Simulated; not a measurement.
Relaxed CdI$_{2}$ (CdI2 type):

```xyz
3
Lattice="4.2465 0.0000 0.0000 -2.1233 3.6776 0.0000 0.0000 0.0000 6.8962" Properties=species:S:1:pos:R:3 pbc="T T T"
Cd     0.0000     0.0000     0.0000
I      0.0000     2.4517     1.7198
I      2.1233     1.2259     5.1764
```

Level of theory: r2SCAN+rVV10 (plane waves to 500 eV, PAW, scalar-relativistic). k mesh 7×7×4 (Γ-centred), Fermi-Dirac smearing 0.05 eV. CdI2 was relaxed with its symmetry unable to fall. Spin-orbit coupling is left out, though I is heavy.

One atom of the cell was then moved (with its periodic images), all else fixed, and the forces (eV/Å) came out as:

```csv
atom,Fx,Fy,Fz
Cd1,0.478,-1.118,-1.214
I2,-0.003,1.205,1.328
I3,-0.475,-0.088,-0.115
```

Question: Which atom was moved, and by which vector (Å)?

Answer: I2, by (-0.64, -0.64, 0.00), 0.90 Å in all.

(A displaced cell: forces are minus the slopes of the energy, force constants its curvatures, and phonons follow from these.)
